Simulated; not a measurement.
**MnO: forces and stress**

System: MnO in a typed cell, space group C2/m, 4 atoms, 10.98 Å³ an atom.

```
CELL_PARAMETERS angstrom
4.44500 2.22250 2.22250
2.22250 4.44500 2.22250
2.22250 2.22250 4.44500
ATOMIC_POSITIONS crystal
Mn 0.00000 0.00000 0.00000
Mn 0.50000 0.50000 0.50000
O 0.24541 0.24541 0.25918
O 0.75459 0.75459 0.74082
```

Calculated by all-electron LAPW (development build of 0.2): PBE, scalar-relativistic with Dirac core shells (Mn 2p), point nuclei, basis target 0.025 meV an atom. Sampling: 4×4×4 Γ-centred k-points, fixed occupations. Collinear spin, started from 5, -5, 0, 0 μB on the atoms as listed. This is a sparse mesh, and the values belong to it. The magnetic state is the lowest met from this start; another order may lie lower. Atoms are numbered as listed.

(1) What forces and stress does this run give? Where do the moments end?

Answers

(1) 
```csv
atom,Fx (eV/Å),Fy (eV/Å),Fz (eV/Å)
Mn1,0.000,0.000,0.000
Mn2,0.000,0.000,0.000
O3,0.012,0.012,-0.023
O4,-0.012,-0.012,0.023
```

Stress tensor (GPa, compression positive), pressure -0.52 GPa:
```
-0.52 -1.78 -1.79
-1.78 -0.52 -1.79
-1.79 -1.79 -0.51
```

Absolute spin moment 9.07 μB a cell, net 0.00; in the spheres Mn1 4.31, Mn2 -4.31.

Timing: the PBE single point behind this (4 atoms in its input) took 2.9 min on one thread (processor not recorded). The command was `dft run in.yaml --backend cpu --pin off --plain --threads 1 --events-out e.ndjson --runs-dir o`. The host was shared, so the time is rough.
